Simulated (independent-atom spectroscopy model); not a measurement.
## Ion backscattering of CsBaPS₄

Material: CsBaPS₄, density 3.345 g/cm³ (from a DFT-relaxed cell). Simulated ion backscattering from a thin film (Rutherford cross sections with L'Ecuyer screening, mean atomic weights, no energy loss or resonances); ideal resolution, and atoms about as light as the ion give no peak.

Conditions: 1.5 MeV ⁴He ions, scattering angle 150°.

| energy (keV) | assignment | relative intensity | kinematic factor | cross section (b/sr) |
| --- | --- | --- | --- | --- |
| 923 | P | 7.1 | 0.6156 | 0.577 |
| 939 | S | 32.2 | 0.6259 | 0.657 |
| 1340 | Cs | 96.5 | 0.8937 | 7.88 |
| 1345 | Ba | 100.0 | 0.8969 | 8.17 |
